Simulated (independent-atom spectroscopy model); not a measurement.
Model calculation of the angle-resolved photoelectron peak ratio of a uniform film on a substrate, with effective attenuation lengths from TPP-2M inelastic mean free paths (nominal band gaps) corrected for elastic scattering by the single-scattering albedo, Dirac-Hartree-Slater cross sections, magic-angle geometry in the dipole approximation. Angles are from the surface normal. Film Ag (9.53 g/cm³) on Si (2.33 g/cm³), photon energy 5414.7 eV, peaks Ag 2p3/2 (film) and Si 1s (substrate).

Attenuation lengths: 2.23 nm for the film peak in the film, 3.61 nm for the substrate peak in the film and 6.42 nm in the substrate.

Problem. The model is R = R∞·[1 − exp(−d/(L_f cos θ))]/exp(−d/(L_s cos θ)), with L_f and L_s the lengths of the film and substrate peaks in the film, and R∞ = 1.918 the ratio of the two bulk signals. How thick is the film?

```tsv
emission angle (°)	film/substrate ratio
0	1.32
10	1.34
20	1.41
30	1.55
40	1.78
45	1.95
50	2.19
55	2.51
```

Solution. d = 1.4 nm. At normal emission 1 − exp(−d/L_f) = 0.467 and exp(−d/L_s) = 0.679, which gives R ≈ 1.32.
